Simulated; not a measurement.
FSi2:
```xyz
6
Lattice="3.8673 0.0000 0.0000 -1.9337 3.3492 0.0000 0.0000 0.0000 40.0000" Properties=species:S:1:pos:R:3 pbc="T T F"
Si     1.9337     1.1164    18.0782
Si     0.0000     0.0000    18.8262
Si     0.0000     0.0000    21.1738
Si     0.0000     2.2328    21.9218
F      1.9337     1.1164    16.4752
F      0.0000     2.2328    23.5248
```
Free-standing layer in the xy plane with vacuum along z and no interaction between images.

In-plane strain on the r²SCAN+D4-relaxed layer, atoms relaxed; r²SCAN+D4 (plane waves, PAW). Band edges on the k-mesh, from the upper vacuum level. Strained cells keep their symmetry and size, so buckling under compression is not allowed; words on stability below refer to the unstrained layer.

```csv
strain x / y (%),ΔE (meV/atom),tension xx (N/m),tension yy (N/m),thickness (Å),VBM (eV),CBM (eV)
-4 / -4,34.0,-6.79,-6.79,7.16,-6.35,-5.31
-2 / -2,8.2,-3.17,-3.17,7.10,-6.50,-5.22
-1 / 0,0.8,-1.20,-0.30,7.06,-6.54,-5.32
0 / 0,0.0,0.00,0.00,7.05,-6.61,-5.30
1 / 0,0.8,1.15,0.29,7.04,-6.58,-5.39
2 / 2,7.6,2.70,2.70,7.01,-6.67,-5.37
4 / 4,28.9,4.89,4.89,6.97,-6.69,-5.42
```

Space group P-3m1 (diamond (111) sheet of 2 bilayers). The layer was typed in or built on a layer type; whether it exists free-standing was not checked. The r²SCAN+D4 relaxation kept the symmetry of its start; its stability against distortions is not shown here.

Potentials: the later of the program's two PAW sets.

Edges and masses are those of Kohn–Sham bands, whose gap is no quasiparticle gap.
